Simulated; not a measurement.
MgSe:
```
MgSe
1.0
    0.00000     2.75420     2.75420
    2.75420     0.00000     2.75420
    2.75420     2.75420     0.00000
Se Mg
1 1
Direct
  0.00000   0.00000   0.00000
  0.50000   0.50000   0.50000
```

Relaxed with PBE. Special points in fractions of this cell's reciprocal vectors: Γ (0.000, 0.000, 0.000); X (0.500, 0.000, 0.500); U (0.625, 0.250, 0.625); K (0.375, 0.375, 0.750); L (0.500, 0.500, 0.500); W (0.500, 0.250, 0.750).

Task: List the band energies nearest the valence-band maximum at these points for plane-wave PAW PBE.

Result: In eV from the valence-band maximum; about four levels below and three above (degenerate sets whole), none deeper than 8.9 eV; points with the same levels are listed once.

```tsv
k	below	above
Γ	0.00 0.00 0.00	2.40 7.43 7.43 7.43
X	-4.09 -1.71 -1.71	1.77 4.06 11.45
U	-3.61 -3.21 -1.37	3.02 6.25 8.82
L	-4.77 -0.55 -0.55	3.80 6.08 6.08
W	-3.17 -3.17 -2.45	4.43 6.89 7.53 7.53
```

Space group Fm-3m (rock salt). Symmetry was held in the PBE relaxation. Scalar-relativistic: spin–orbit coupling is off unless named, which matters more the heavier the elements.

Potentials: the later of the program's two PAW sets.
